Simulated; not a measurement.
A geometry of TiCo away from equilibrium: step 2 of the relaxation of a relaxed TiCo cell with one Ti and one Co atom exchanged in a cell of 4 atoms. Computed with PBEsol (plane waves to 420 eV, PAW, scalar-relativistic). Γ-centred k-mesh 6×11×11 on the run's cell (coarser than for final values), Fermi–Dirac smearing 0.05 eV.

```
CELL_PARAMETERS angstrom
      5.85525     0.00000     0.00000
      0.00000     2.97205     0.00000
      0.00000     0.00000     2.97205
ATOMIC_POSITIONS crystal
  Ti 0.97939 0.00000 0.00000
  Co 0.50747 0.00000 0.00000
  Ti 0.27061 0.50000 0.50000
  Co 0.74253 0.50000 0.50000
```
Spin-polarised start, with parallel moments on Co.

Q: Give the Cartesian forces on all atoms (eV/Å).

A: 
| atom | Fx | Fy | Fz |
|---|---|---|---|
| Ti1 | -0.57 | 0.00 | 0.00 |
| Co2 | -0.18 | 0.00 | 0.00 |
| Ti3 | 0.57 | 0.00 | 0.00 |
| Co4 | 0.18 | 0.00 | 0.00 |

Q: What is the pressure?

A: +0.8 GPa, compression positive.

Q: How far above the relaxed end point is this geometry?

A: 0.01 eV/atom; the path ends in P4/nmm (No. 129) (AFLOW prototype AB_tP4_129_c_c (B11, as in TiCu)).

Spin state reached: ferromagnetic (net 0.50 μB/atom), from parallel starting moments; other spin orders were not run from this start.

The run could not lose the symmetry of its start.

The runs began from a structure in Materials Project; this end point is another cell, not compared with measured phases.
